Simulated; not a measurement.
Relaxed-ion elastic tensor of SrO (rock salt, Fm-3m) in GPa (Voigt order), PBEsol in a plane-wave PAW code; density 5.12 g/cm³, 16.80 Å³ per atom.

```
 184  48.8  48.8   0.0   0.0   0.0
48.8   184  48.8   0.0   0.0   0.0
48.8  48.8   184   0.0   0.0   0.0
 0.0   0.0   0.0  54.8   0.0   0.0
 0.0   0.0   0.0   0.0  54.8   0.0
 0.0   0.0   0.0   0.0   0.0  54.8
```

Task: Is the crystal mechanically stable?

Result: Yes: the smallest eigenvalue of C is 54.8 GPa.

Task: Work out the Voigt, Reuss and Hill averages.

Result: K_V = 93.9, K_R = 93.9, K_H = 93.9; G_V = 59.9, G_R = 59.3, G_H = 59.6 GPa.

Task: Give Young's modulus, Poisson's ratio, Pugh's ratio and the universal anisotropy index.

Result: E = 9KG/(3K + G) = 148 GPa; ν = 0.24; K/G = 1.58 (brittle by the Pugh limit of 1.75); A_U = 5G_V/G_R + K_V/K_R − 6 = 0.05.

Task: Estimate the sound speeds and the Debye temperature.

Result: v_l = √((K + 4G/3)/ρ) = 5820 m/s, v_t = √(G/ρ) = 3410 m/s, mean 3780 m/s; Θ = (h/k)(3n/4πV)^(1/3) v_m = 440 K.

Task: Give the Zener ratio and Young's modulus along [100], [110] and [111].

Result: A = 2C44/(C11 − C12) = 0.81; 1/E = S11 − 2(S11 − S12 − S44/2)Γ with Γ = 0, 1/4, 1/3 gives 163, 143, 138 GPa.

Task: Solve the Christoffel equation for the three sound speeds along [100], [110], [111].

Result: Eigenvalues of C_ijkl n_j n_l equal ρv². In km/s, slowest first: [100] 3.27, 3.27, 5.99; [110] 3.27, 3.63, 5.78; [111] 3.52, 3.52, 5.71.

The PBEsol relaxation kept the symmetry of its start.

Potentials: the earlier of the program's two PAW sets. The files were generated under PBE; for other functionals the program regenerates the frozen cores, and for LDA and PBEsol the local potential too.
